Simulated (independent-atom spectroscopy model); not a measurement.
## Photoelectron survey of Nd₃GaO₆

Material: Nd₃GaO₆, density 6.663 g/cm³ (from a DFT-relaxed cell). Simulated survey. Each area is atoms × Dirac-Hartree-Slater cross section × dipole angular factor (unpolarised light) × TPP-2M mean free path, with flat transmission and tabulated elemental binding energies, so there are no chemical shifts. The TPP-2M gap parameter is set to 0, which shortens the paths if the solid is an insulator. At this photon energy non-dipole terms are ignored and TPP-2M is extrapolated. Listed are full shells bound by more than 14 eV, with kinetic energy above 150 eV and area above 1 % of the strongest (a doublet is listed only if both partners pass the cuts on binding and kinetic energy, and then whole if its stronger partner passes 1 %); Auger lines and the 2s levels of N, O and F are left out, and shallow levels are bands in real solids.

Conditions: photon energy 5414.7 eV, 45° between source and analyser.

| binding energy (eV) | assignment | relative intensity |
| --- | --- | --- |
| 21.1 | Nd 5p | 5.7 |
| 37.5 | Nd 5s | 2.4 |
| 100.0 | Ga 3p3/2 | 2.5 |
| 103.5 | Ga 3p1/2 | 1.4 |
| 120.5 | Nd 4d | 25.8 |
| 159.5 | Ga 3s | 2.8 |
| 224.6 | Nd 4p3/2 | 25.2 |
| 243.3 | Nd 4p1/2 | 14.2 |
| 319.2 | Nd 4s | 13.1 |
| 532.0 | O 1s | 13.1 |
| 980.4 | Nd 3d5/2 | 72.9 |
| 1003.3 | Nd 3d3/2 | 52.1 |
| 1116.4 | Ga 2p3/2 | 16.7 |
| 1143.2 | Ga 2p1/2 | 9.0 |
| 1297.0 | Nd 3p3/2 | 100.0 |
| 1299.0 | Ga 2s | 15.1 |
| 1403.0 | Nd 3p1/2 | 54.6 |
| 1575.0 | Nd 3s | 42.5 |

Question: How do the shares of the listed intensity compare with the atomic fractions?

Answer: Nd: 87.1 % of the intensity, 30.0 % of the atoms; Ga: 10.1 % of the intensity, 10.0 % of the atoms; O: 2.8 % of the intensity, 60.0 % of the atoms. Subshell cross sections and mean free paths differ from peak to peak.
